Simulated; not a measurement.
The relaxed structure here is a generated cell of TaN: the first start was made by placing the elements on the sites of a structure type, and the end was not matched to a known phase here, so it may be hypothetical. Known forms of TaN include space group No. 225.

The end point of a relaxation of TaN. Method: r2SCAN (plane waves to 500 eV, PAW, scalar-relativistic).

```
CELL_PARAMETERS angstrom
      1.55236    -5.17453     0.00000
      1.55236     5.17453     0.00000
      0.00000     0.00000     2.94200
ATOMIC_POSITIONS crystal
  Ta 0.64859 0.35141 0.25000
  Ta 0.35141 0.64859 0.75000
  N  0.86246 0.13754 0.25000
  N  0.13754 0.86246 0.75000
```

Problem. Find the space group and the Wyckoff positions (tolerance 0.01 Å).

Solution. Space group Cmcm (No. 63); a = 3.1047 Å, b = 10.3491 Å, c = 2.9420 Å, α = 90.00°, β = 90.00°, γ = 90.00°

```json
[
 {"atom": "Ta", "site": "4c", "symmetry": "m2m", "x": "0.0000", "y": "0.6486", "z": "0.2500"},
 {"atom": "N", "site": "4c", "symmetry": "m2m", "x": "0.0000", "y": "0.1375", "z": "0.7500"}
]
```

Problem. Give the shortest distances between elements (the closest pairs, up to four, under 3.6 Å).

Solution. N–Ta 2.14 Å; Ta–Ta 2.94 Å; N–N 2.94 Å.

```yaml
volume_per_atom: 11.82 Å³
density: 13.70 g/cm³
band_gap: zero (metallic)
Density of states at the Fermi level: about 0.31 states/eV/atom (0.05 eV Fermi–Dirac broadening, 16×16×16 k-mesh)
```

No spin polarisation in the result.

The run could not lose the symmetry of its start: the end is stationary, and may be a saddle point rather than a minimum.
